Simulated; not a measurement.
**Ca₂Si: what symmetry allows forces and stress to be**

```yaml
crystal:
  lattice:
    - [0.00000, 3.70892, 3.70892]
    - [3.76270, 0.00000, 3.70892]
    - [3.76270, 3.70892, 0.00000]
  atoms:
    - { symbol: Ca, position: [0.74408, 0.75592, 0.75592] }
    - { symbol: Ca, position: [0.24408, 0.25592, 0.25592] }
    - { symbol: Si, position: [0.01183, 0.98817, 0.98817] }
```

The calculation used an electronic-structure code, DFT PBE, scalar-relativistic, plane waves, PAW.

Settings: cutoff 420 eV, Γ-centred mesh 8×8×8 on the computed 3-atom cell, Gaussian smearing of 0.05 eV; no spin polarisation.

This distorted cell has space group I4mm, with 8 operations.

**Question.** Without a calculation: in which directions can each atom feel a force?

**Answer.** A force must be left unchanged by every operation that keeps its atom in place, so it lies in the space that those operations leave fixed. Atoms that the group maps onto each other feel forces of one size.
```json
{"atom": "Ca1", "site symmetry": "2mm.", "operations at the site": "4", "equivalent to atom": "1", "allowed force (Cartesian)": "along (1.00, 0.00, 0.00)"}
{"atom": "Ca2", "site symmetry": "2mm.", "operations at the site": "4", "equivalent to atom": "1", "allowed force (Cartesian)": "along (1.00, 0.00, 0.00)"}
{"atom": "Si3", "site symmetry": "4mm", "operations at the site": "8", "equivalent to atom": "3", "allowed force (Cartesian)": "along (1.00, 0.00, 0.00)"}
```

That leaves 2 independent force components of 9, tied by 1 condition that the forces sum to zero, so 1 remains. A relaxation in this cell that keeps the symmetry moves the atoms in these directions alone.

**Question.** And the stress tensor?

**Answer.** It must be invariant under the point group, which leaves 2 independent components: yz, xz, xy vanish; yy = zz.

**Question.** Do the computed values obey this?

**Answer.** Yes. Forces (eV/Å):
```
Ca1 -0.153  0.000  0.000
Ca2 -0.153  0.000  0.000
Si3  0.306  0.000  0.000
```

Stress (GPa, compression positive, xx yy zz yz xz xy): -4.01 -3.03 -3.03 0.00 0.00 0.00. The program imposes the same operations on density, forces and stress, so this confirms the analysis and is no independent test of the calculation.

Cost: the PBE single point behind this (3 atoms in its input) needed 22 s on one thread (processor not recorded). Command: `dft run input.yaml --threads 1 --pin off --max-ram 1331MiB --backend cpu --events-out ev --progress --plain --runs-dir out`. The program was a development build.
